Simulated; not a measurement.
A run. Input:

Input:
```yaml
crystal:
  lattice:
    - [0.0, 1.9590214663, 1.9590214663]
    - [1.9590214663, 0.0, 1.9590214663]
    - [1.9590214663, 1.9590214663, 0.0]
  atoms:
    - { symbol: Pt, position: [0.0, 0.0, 0.0] }
kpoints:
  mp_grid: { grid: [18, 18, 18] }
  band_path:
    path:
      - [[0.0, 0.0, 0.0], [0.5, 0.0, 0.5], [0.625, 0.25, 0.625]]  # Γ-X-U
      - [[0.375, 0.375, 0.75], [0.0, 0.0, 0.0], [0.5, 0.5, 0.5], [0.5, 0.25, 0.75], [0.5, 0.0, 0.5]]  # K-Γ-L-W-X
    npoints: 18
basis: { xc_grid: 2 }
hamiltonian:
  xc: pbesol
  pseudopotentials: { kind: paw }
scf:
  n_extra_bands: 8
  convergence: { dr2_threshold: 0.0000000001 }
  occupations: { method: gaussian, width: 0.1 }
checkpoint: { write: metal.run }
output:
  forces: true
  stress: true
  eigenvalues: true
  cutoff_correction: 700 eV
  dos:
    e_range: [-15.0, 12.0]
    de: 0.05
    nscf_kmesh: { grid: [27, 27, 27] }
    projected: { site_lists: { cell: [Pt] } }
```

Output (shortened):

```
Pseudopotential: Pt, paw, valence charge 18
Functional definition: PBEsol
Crystal: 1 atoms, lattice volume = 15.037 Å³
Basis set: ecut = 420 eV, 283 PW (Γ), exchange–correlation on 40×40×40 points (8 copies of the dense FFT grid, shifted against one another)
Bands: 17, of which v1, the nominal top of the filled ones, is band 9 counted from 1 (8 counted from 0)
Symmetry: 48 space group operations
Space group: Fm-3m (ITA 225), of the structure as read, at distance tolerance 2.5e-5 Å
k-points: 195 of 5832
SCF iter   1: F=—  HF=-12383.823572 eV  |F-HF|=—  |Δ(HF+E_count)|=         —  Δρ=6.46e-3  dr2=4.77e-3  ethr=1.77e-3  ⟨swp⟩=5.0  Hψ=16956  notcnv=0  defer=7
preconditioner: auto → none
SCF iter   2: F=—  HF=-12383.821850 eV  |F-HF|=—  |Δ(HF+E_count)|=   1.72e-3  Δρ=3.39e-3  dr2=1.33e-3  ethr=2.65e-5  ⟨swp⟩=1.2  Hψ=4974  notcnv=0  defer=8
SCF iter   3: F=—  HF=-12383.821550 eV  |F-HF|=—  |Δ(HF+E_count)|=   3.00e-4  Δρ=8.04e-4  dr2=9.28e-5  ethr=7.37e-6  ⟨swp⟩=2.0  Hψ=3678  notcnv=0  defer=8
SCF iter   4: F=—  HF=-12383.821528 eV  |F-HF|=—  |Δ(HF+E_count)|=   2.28e-5  Δρ=9.54e-5  dr2=5.99e-7  ethr=5.15e-7  ⟨swp⟩=2.2  Hψ=3767  notcnv=0  defer=8
SCF iter   5: F=—  HF=-12383.821529 eV  |F-HF|=—  |Δ(HF+E_count)|=   1.69e-6  Δρ=2.59e-5  dr2=8.13e-8  ethr=3.33e-9  ⟨swp⟩=1.9  Hψ=3471  notcnv=0  defer=8
SCF iter   6: F=—  HF=-12383.821529 eV  |F-HF|=—  |Δ(HF+E_count)|=   1.71e-8  Δρ=5.24e-6  dr2=4.11e-9  ethr=4.51e-10  ⟨swp⟩=2.0  Hψ=3515  notcnv=0  defer=8
SCF iter   7: F=-12383.821529 eV  HF=-12383.821529 eV  |F-HF|=9.09e-12  |Δ(HF+E_count)|=   1.30e-9  Δρ=4.19e-7  dr2=2.75e-11  ethr=1.00e-12  ⟨swp⟩=6.1  Hψ=15029  notcnv=0
SCF 1 converged in 7 iterations: F = -12383.821529 eV  dr2 = 2.75e-11
NSCF: frozen V_eff on 110 k-points
NSCF: frozen V_eff on 560 k-points
SCF converged after 7 iterations
Free energy (F): -12383.821529 eV
Harris-Foulkes:  -12383.821529 eV  (|F-HF|=9.09e-12)
Internal energy: -12383.810928 eV  (E = F + TS)
E sigma→0 (E₀):  -12383.816229 eV
Entropy (-TS):   -0.010601 eV (-10.601 meV/atom)
Estimated correction to a cutoff of 700 eV: -0.001748 eV
Fermi energy:    23.322608 eV
--- Per-component energies (eV) ---
  E_band       = -130.472913
  E_kinetic    = 638.050781
  E_local      = -1459.144882  (includes V_loc(G=0)·N_el)
  E_nonlocal   = 202.911644
  E_hartree    = 540.628590
  E_xc         = -260.486166
  E_vxc        = -302.605602  (∫ρ·V_xc dr)
  E_paw        = -9316.301634  (= ΣΔE_a)
  E_vpaw       = -290.942463  (= ΣTr[D̂ρ^β])
  E_aug_tail   = 0.000198  (compensation charges beyond the density's cutoff)
  E_ewald      = -2729.756440
  E_core_change = 0.286981  (= ΣΔE_core)
  E_smearing   = -0.010601  (= −TS)
  E_closure    = 0.000000  (closes the sum)
  Σ components = -12383.821529   (vs F -12383.821529, Δ=0.00e0)
  [band-id]    e_kinetic+e_local+e_nonlocal+2·e_hartree+e_vxc+e_vpaw+e_augmentation_tail = -130.473145   (vs E_band -130.472913, Δ=-2.31e-4)
--- Forces (eV/Å), atoms counted from 1 ---
  atom   1  Pt     0.00000000     0.00000000     0.00000000
  max |Σ_I F_I| component: 0.0 eV/Å
--- Stress (GPa, compression-positive) ---
        0.000128       0.000000       0.000000
        0.000000       0.000128       0.000000
        0.000000       0.000000       0.000128
  P = ⅓ Tr σ = 0.0001 GPa (0.001 kbar)
--- Band table (eV; the first three rows and the last of 195) ---
  k-point 0: bands = ["-75.2531", "-29.1995", "-29.1995", "-29.1995", "12.9818", "19.4828", "19.4828", "19.4828", "21.6763", "21.6763", "37.8744", "42.8236", "42.8236", "42.8236", "48.0960", "55.1403", "55.1403"]
  k-point 1: bands = ["-75.2521", "-29.2144", "-29.2017", "-29.2017", "13.1073", "19.4260", "19.5332", "19.5332", "21.6476", "21.6476", "38.0691", "42.1556", "43.0141", "43.0141", "48.8384", "53.5857", "54.4172"]
  k-point 2: bands = ["-75.2492", "-29.2570", "-29.2078", "-29.2078", "13.4722", "19.2800", "19.6653", "19.6653", "21.5861", "21.5861", "38.5999", "40.7602", "43.5680", "43.5680", "49.6853", "52.0969", "52.7785"]
  k-point 194: bands = ["-75.2082", "-29.5425", "-29.4950", "-29.3842", "17.5230", "18.2761", "19.1768", "21.3753", "23.8212", "30.4408", "30.8540", "32.2249", "35.3486", "47.2588", "48.2374", "49.8622", "54.9637"]
```

Cost: roughly 13 core-seconds on shared cores.

The cell was relaxed with PBEsol under the symmetry of its start. The run is not spin-polarised. Spin–orbit coupling is left out wherever it is not named.

Potentials: the later of the program's two PAW sets.

The program is a plane-wave DFT code.
